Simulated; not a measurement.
Relaxing a structure of MgB₂

The start is a database structure of MgB2 (Materials Project). The structure is fully relaxed (lattice and positions, P = 0) with PBEsol (plane waves to 420 eV, PAW, scalar-relativistic). First-step values are on the input's coarse k-mesh.

Input (later rounds restart from its end on a renewed k-mesh):
Input:
```yaml
crystal:
  lattice:
    - [3.06276, 0, 0]
    - [-1.53138, 2.652428, 0]
    - [0, 0, 3.52087]
  atoms:
    - { symbol: Mg, position: [0, 0, 0] }
    - { symbol: B, position: [0.66666667, 0.33333333, 0.5] }
    - { symbol: B, position: [0.33333333, 0.66666667, 0.5] }
basis: { ecutwfc: 420, ecutrho_ratio: 4, xc_grid: 2, fft_grid_basis: typed }
kpoints: { mp_grid: { grid: [9, 9, 7] } }
hamiltonian:
  xc: pbesol
  dispersion: none
  pseudopotentials: { kind: paw }
scf: { occupations: { method: fermi_dirac, width: 0.05 } }
relax: { f_tol: 0.01, max_steps: 100, cell: { stress_tol: 0.02 } }
output: { forces: true, stress: true }
```

Task: By how much does the energy per atom fall from start to end?

Result: Under 0.01 eV/atom.

Task: How does the volume per atom move from start to end?

Result: -0.6 %, from 9.53 to 9.48 Å³/atom.

Task: How do the shortest distances between atoms change?

Result: The closest pairs of elements (up to four, under 3.6 Å), start → end: B–B 1.77 → 1.77 Å; B–Mg 2.50 → 2.49 Å; Mg–Mg 3.06 → 3.06 Å.

Task: Is the relaxed structure metallic? Give its gap.

Result: Zero (metallic).

Task: What does it relax into? Give the structure.

Result: 
```cif
data_B2Mg
_chemical_formula_sum 'Mg1 B2'
_space_group_name_H-M_alt 'P6/mmm'
_space_group_IT_number 191
_space_group_name_Hall '-P 6 2'
_cell_length_a 3.06323
_cell_length_b 3.06323
_cell_length_c 3.49988
_cell_angle_alpha 90.000
_cell_angle_beta 90.000
_cell_angle_gamma 120.000
loop_
_atom_site_label
_atom_site_type_symbol
_atom_site_symmetry_multiplicity
_atom_site_Wyckoff_symbol
_atom_site_fract_x
_atom_site_fract_y
_atom_site_fract_z
_atom_site_occupancy
Mg1 Mg 1 a 0.00000 0.00000 0.00000 1
B1 B 2 d 0.33333 0.66667 0.50000 1
```

The space group stays P6/mmm (No. 191) (the run could not lower it); the end is AFLOW prototype AB2_hP3_191_a_d (C32, as in AlB2), with 3 atoms in the primitive cell. Final values are on a 17×17×13 k-mesh of the relaxed cell. No spin polarisation in the result.

The run could not lose the symmetry of its start; a randomly shaken copy of 3 atoms returns to this structure.

All atoms sit on sites fixed by symmetry, so only the cell could relax.
